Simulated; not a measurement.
Input:

Input:
```yaml
crystal:
  lattice:
    - [3.9777812554, 0.0, 0.0]
    - [0.0, 3.9777812554, 0.0]
    - [0.0, 0.0, 3.9777812554]
  atoms:
    - { symbol: Ga, position: [0.0, 0.0, 0.0] }
    - { symbol: Ru, position: [0.0, 0.5, 0.5] }
    - { symbol: Ru, position: [0.5, 0.0, 0.5] }
    - { symbol: Ru, position: [0.5, 0.5, 0.0] }
    - { symbol: C, position: [0.5, 0.5, 0.5] }
kpoints:
  mp_grid: { grid: [18, 18, 18] }
hamiltonian:
  xc: pbesol
  pseudopotentials: { paw: { folder: ./paw }, kind: paw }
scf:
  occupations: { method: fermi_dirac, width: 0.1 }
elastic: { mode: relaxed_ion, stencil: two_point, amplitude: 0.005, f_tol: 0.0005 }
```

Output (shortened):

```
Pseudopotential: Ga, paw, valence charge 13
Pseudopotential: Ru, paw, valence charge 16
Pseudopotential: C, paw, valence charge 4
Functional definition: PBEsol
Crystal: 5 atoms, lattice volume = 62.939 Å³
Basis set: ecut = 420 eV, 1237 PW (Γ), exchange–correlation on 54×54×54 points (8 copies of the dense FFT grid, shifted against one another)
Bands: 39, of which v1, the nominal top of the filled ones, is band 33 counted from 1 (32 counted from 0)
Symmetry: 48 space group operations
Space group: Pm-3m (ITA 221), of the structure as read, at distance tolerance 4.0e-5 Å
k-points: 220 of 5832
the search or the solves at the SCF's close seem to have found levels that the self-consistency loop had missed (the run counts 2) …
SCF 1 converged in 15 iterations: F = -21439.329679 eV  dr2 = 7.62e-15
Crystal: 5 atoms, lattice volume = 62.625 Å³
Basis set: ecut = 420 eV, 1229 PW (Γ), exchange–correlation on 54×54×54 points (8 copies of the dense FFT grid, shifted against one another)
Symmetry: 16 space group operations
k-points: 550 of 5832
SCF 2 converged in 11 iterations: F = -21439.326456 eV  dr2 = 9.13e-15
Crystal: 5 atoms, lattice volume = 63.254 Å³
SCF 3 converged in 8 iterations: F = -21439.327513 eV  dr2 = 7.51e-14
Crystal: 5 atoms, lattice volume = 62.939 Å³
Symmetry: 8 space group operations
k-points: 910 of 5832
SCF 4 converged in 9 iterations: F = -21439.329165 eV  dr2 = 1.67e-14
Crystal: 5 atoms, lattice volume = 62.939 Å³
SCF 5 converged in 8 iterations: F = -21439.329165 eV  dr2 = 4.54e-14
SCF converged after 15 iterations
Free energy (F): -21439.329679 eV
Harris-Foulkes:  -21439.329679 eV  (|F-HF|=7.28e-12)
Internal energy: -21439.185829 eV  (E = F + TS)
E sigma→0 (E₀):  -21439.257754 eV
Entropy (-TS):   -0.143850 eV (-28.770 meV/atom)
Fermi energy:    18.992966 eV
--- Per-component energies (eV) ---
  E_band       = -239.636326
  E_kinetic    = 1588.297265
  E_local      = -5377.485734  (includes V_loc(G=0)·N_el)
  E_nonlocal   = 1181.928873
  E_hartree    = 2205.686454
  E_xc         = -617.927707
  E_vxc        = -758.983482  (∫ρ·V_xc dr)
  E_paw        = -12374.165505  (= ΣΔE_a)
  E_vpaw       = -1284.767988  (= ΣTr[D̂ρ^β])
  E_aug_tail   = 0.001829  (compensation charges beyond the density's cutoff)
  E_ewald      = -8047.165273
  E_core_change = 1.643970  (= ΣΔE_core)
  E_smearing   = -0.143850  (= −TS)
  E_closure    =  0.000000  (closes the sum)
  Σ components = -21439.329679   (vs F -21439.329679, Δ=0.00e0)
--- Forces (eV/Å), atoms counted from 1 ---
  atom   1  Ga     0.00000000     0.00000000     0.00000000
  atom   2  Ru     0.00000000     0.00000000     0.00000000
  atom   3  Ru     0.00000000     0.00000000     0.00000000
  atom   4  Ru     0.00000000     0.00000000     0.00000000
  atom   5  C      0.00000000     0.00000000     0.00000000
  max |Σ_I F_I| component: 0.0 eV/Å
--- Stress (GPa, compression-positive) ---
        0.246728       0.000000       0.000000
        0.000000       0.246728       0.000000
        0.000000       0.000000       0.246728
  P = ⅓ Tr σ = 0.2467 GPa (2.467 kbar)
--- Band table (eV; the first three rows and the last of 220) ---
  k-point 0: bands = ["-53.6446", "-53.5364", "-53.5364", "-24.1300", "-24.1300", "-24.1300", "-23.4182", "-23.4182", "-23.4182", "-23.4012", "-23.4012", "-23.4012", "4.3917", "4.3917", "4.4013", "4.4013", "4.4013", "4.6205", "10.0574", "14.2452", "14.2452", …
  k-point 1: bands = ["-53.6439", "-53.5372", "-53.5364", "-24.1287", "-24.1287", "-24.1277", "-23.4188", "-23.4188", "-23.4184", "-23.4040", "-23.4019", "-23.4019", "4.3922", "4.3929", "4.4015", "4.4019", "4.4019", "4.6478", "10.0858", "14.2444", "14.2444", …
  k-point 2: bands = ["-53.6418", "-53.5394", "-53.5364", "-24.1251", "-24.1251", "-24.1212", "-23.4209", "-23.4209", "-23.4190", "-23.4122", "-23.4037", "-23.4037", "4.3938", "4.3965", "4.4019", "4.4035", "4.4035", "4.7278", "10.1698", "14.2430", "14.2430", …
  k-point 219: bands = ["-53.5724", "-53.5724", "-53.5724", "-24.5229", "-23.7931", "-23.7931", "-23.6621", "-23.6621", "-23.6621", "-23.2612", "-23.2612", "-23.2612", "4.3889", "4.3889", "4.3889", "4.4481", "4.4481", "8.6629", "10.7134", "10.7134", …
--- Elastic constants: 2 strain directions × 2 members + reference (group order 48) ---
  dense FFT box of the reference and of every strained cell: 27×27×27
  strains applied: 11, 23; error gains: componentwise 1.00 (the most a stress slope's error grows in a printed constant), spectral 1.73 (1 for all six strains …
  C = ∂σ_k/∂η_j (tension-positive GPa; Voigt order 11 22 33 23 13 12):
       547.112    139.578    139.578      0.000      0.000      0.000
       139.578    547.112    139.578      0.000      0.000      0.000
       139.578    139.578    547.112      0.000      0.000      0.000
         0.000      0.000      0.000    102.981      0.000      0.000
         0.000      0.000      0.000      0.000    102.981      0.000
         0.000      0.000      0.000      0.000      0.000    102.981
  reference stress σ⁰ (GPa):     -0.247     -0.247     -0.247      0.000      0.000      0.000
  moduli (Voigt/Reuss/Hill, GPa): K = 275.42/275.42/275.42   G = 143.30/128.38/135.84   E = 349.98   ν = 0.288
  mechanically stable: yes (min eigenvalue of sym C = 102.98 GPa)
  strain η (Voigt 11):  stress-route row diagonal C_11 = 547.11 GPa, energy-path curvature d²(F+E_count+ΔE)/dδ²/Ω₀ = 547.04 GPa
         δ    σ_11 (GPa)             F (eV)   n_scf  n_hpsi   n_pw
    -5.000e-3      -3.0486      -21439.3264563      11  472347   1247   relax 0 steps, max|allowed force component| 0.0 eV/Å
     5.000e-3       2.4225      -21439.3275127       8  343459   1257   relax 0 steps, max|allowed force component| 0.0 eV/Å
  strain η (Voigt 23):  stress-route row diagonal C_44 = 102.98 GPa, energy-path curvature d²(F+E_count+ΔE)/dδ²/Ω₀ = 103.11 GPa
         δ    σ_23 (GPa)             F (eV)   n_scf  n_hpsi   n_pw
    -5.000e-3      -0.5149      -21439.3291646       9  634603   1257   relax 0 steps, max|allowed force component| 0.0 eV/Å
     5.000e-3       0.5149      -21439.3291646       8  544842   1257   relax 0 steps, max|allowed force component| 0.0 eV/Å
```

Cost: around 5 core-minutes (rough) on shared cores.

The start of the workflow was typed in or built on a structure type; neither database checked (COD, Materials Project) lists it. Whether it is the stable phase at ambient conditions was not checked. The PBEsol relaxation kept the symmetry of its start; phonons show weakly imaginary modes. No spin polarisation was allowed. As this level gives no gap, shear constants depend on the k-mesh and smearing (Fermi–Dirac, 0.1 eV here). Spin–orbit coupling is left out wherever it is not named.

Potentials: the earlier of the program's two PAW sets. The files were generated under PBE; for other functionals the program regenerates the frozen cores, and for LDA and PBEsol the local potential too.

The program is a plane-wave DFT code.
